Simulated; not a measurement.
# Property card for two-dimensional ScP4Si2

ScP₄Si₂:
```yaml
crystal:
  lattice:
    - [3.58575, 0.00000, 0.00000]
    - [-1.79288, 3.10535, 0.00000]
    - [0.00000, 0.00000, 45.00000]
  atoms:
    - { symbol: P, position: [0.33333, 0.66667, 0.39356] }
    - { symbol: Si, position: [0.66667, 0.33333, 0.41553] }
    - { symbol: P, position: [0.66667, 0.33333, 0.46494] }
    - { symbol: Sc, position: [0.00000, 0.00000, 0.50000] }
    - { symbol: P, position: [0.33333, 0.66667, 0.53506] }
    - { symbol: Si, position: [0.33333, 0.66667, 0.58447] }
    - { symbol: P, position: [0.66667, 0.33333, 0.60644] }
```
The layer is periodic in x and y and isolated along z.

Method: PBE in a plane-wave PAW code. Lattice and atoms are relaxed at this level; other levels are named.

Structure:

```
Quantity                                     Value
-------------------------------------  -----------
In-plane lattice                       a = 3.586 Å
Distance between the outermost nuclei       9.58 Å
```

Electronic structure:

```
Item                     Value
--------------------  --------
Electronic character  metallic
Work function          5.58 eV
```

Phonons:

```
Quantity                                          Result
-----------------------------  -------------------------
Highest zone-centre frequency                   533 cm⁻¹
Dynamical stability at Γ       no clearly imaginary mode
```

Space group P-3m1 (MA2Z4 (octahedral core, outer Z over the far inner Z)-type). The layer was typed in or built on a layer type; whether it exists free-standing was not checked. The PBE relaxation kept the symmetry of its start. The workflow began spin-polarised and lost its moments. The cell computed holds one Sc atom, so no antiferromagnetic order between Sc atoms was within reach. As this level gives no gap, phonon frequencies hold no LO–TO term and depend on the k-mesh and smearing (Fermi–Dirac, 0.1 eV here).

Potentials: the later of the program's two PAW sets.
